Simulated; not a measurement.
# From formation energies to a reaction energy: Sn2PbO2

The calculation used DFT PBE, scalar-relativistic, plane waves, PAW. All cells share a 420 eV cutoff and Γ-centred k meshes spaced at most about 0.3 Å⁻¹ (about 0.25 or finer for metals, 2π included). No spin polarisation.

Formation energies are uncorrected and refer to the elements' standard structures at the same level (O₂ as a molecule). The references include grey tin.

These are static total energies at zero pressure. No dispersion correction is applied, so the spacing and binding between layers, chains or molecules are poorly described (SnO P4/nmm). These runs have no spin–orbit coupling, which can matter for Pb.

A trial structure of Sn2PbO2 (reached from: random cell; relaxed: space group P6/mmm (No. 191), a = 5.086 Å, c = 4.324 Å) has a formation energy of -0.541 eV/atom. At its composition the lowest mixture among the elements and 15 reference phases computed alike (others may be missing) consists of these:

| phase | source | ΔE_f (eV/atom) |
| --- | --- | --- |
| Pb (solid) | element | -0.007 |
| SnO (P4/nmm) | COD | -1.261 |

The lowest database cell of Pb (-0.007) lies slightly below the reference, hence the non-zero entry.

Problem. Write the balanced decomposition and find its energy per atom, per formula unit and per mole of formula units.

Solution. Balancing Sn, Pb and O gives Sn2PbO2 → Pb + 2 SnO. The left side holds 5 atoms, and the products take 1/5 (Pb) and 4/5 (SnO) of them. The mixture therefore lies at 1/5 × (-0.007) + 4/5 × (-1.261) = -1.010 eV/atom. The reaction energy is -1.010 − (-0.541) = -0.469 eV/atom. Times 5 atoms that is -2.345 eV per Sn2PbO2, and times 96.485 it is -226 kJ per mole of Sn2PbO2. Decomposition is downhill, so the trial structure is unstable against this mixture.
